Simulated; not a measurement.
Ni₃Sn₄:
```
CELL_PARAMETERS angstrom
      6.05603     2.01668     0.00000
     -6.05603     2.01668     0.00000
     -1.36950     0.00000     5.00347
ATOMIC_POSITIONS crystal
  Ni 0.00000 0.00000 0.00000
  Ni 0.78403 0.21597 0.66410
  Ni 0.21597 0.78403 0.33590
  Sn 0.57246 0.42754 0.31292
  Sn 0.42754 0.57246 0.68708
  Sn 0.82878 0.17122 0.18893
  Sn 0.17122 0.82878 0.81107
```

Relaxed with PBEsol. Special points in fractions of this cell's reciprocal vectors: Γ (0.000, 0.000, 0.000); C (0.280, 0.280, 0.000); C2 (-0.280, 0.720, 0.000); Y2 (-0.500, 0.500, 0.000); M2 (-0.500, 0.500, 0.500); D (-0.261, 0.739, 0.500); D2 (0.261, 0.261, 0.500); A (0.000, 0.000, 0.500); L2 (0.000, 0.500, 0.500); V2 (0.000, 0.500, 0.000).

Question: List the band energies nearest the Fermi level at these points for DFT-PBEsol with spin–orbit coupling with PAW potentials.

Answer: In eV from the Fermi level; about four levels below and three above (degenerate sets whole), none deeper than 8.9 eV; points with the same levels are listed once.

```json
[
 {"k": "Γ", "below": "-0.33 -0.33 -0.21 -0.21", "above": "0.54 0.54 0.89 0.89"},
 {"k": "C", "below": "-0.91 -0.91 -0.50 -0.50", "above": "0.68 0.68 1.12 1.12"},
 {"k": "Y2", "below": "-1.01 -1.01 -0.68 -0.68", "above": "0.30 0.30 0.95 0.95"},
 {"k": "M2", "below": "-1.47 -1.47 -0.96 -0.96", "above": "0.55 0.55 0.72 0.72"},
 {"k": "D", "below": "-1.02 -1.02 -0.87 -0.87", "above": "0.23 0.23 0.78 0.78"},
 {"k": "A", "below": "-1.05 -1.05 -0.15 -0.15", "above": "0.18 0.18 1.09 1.09"},
 {"k": "L2", "below": "-0.44 -0.44 -0.25 -0.25", "above": "0.39 0.39 2.65 2.65"},
 {"k": "V2", "below": "-0.94 -0.94 -0.49 -0.49", "above": "0.31 0.31 0.98 0.98"}
]
```

Space group C2/m. The workflow started from a Materials Project entry (that database holds measured and hypothetical structures alike); the Crystallography Open Database files this formula in space group No. 12, but the cells were not matched. Whether it is the stable phase at ambient conditions was not checked. The PBEsol relaxation kept the symmetry of its start; its stability against distortions is not shown here. The run is not spin-polarised.

Potentials: the earlier of the program's two PAW sets. The files were generated under PBE; for other functionals the program regenerates the frozen cores, and for LDA and PBEsol the local potential too.
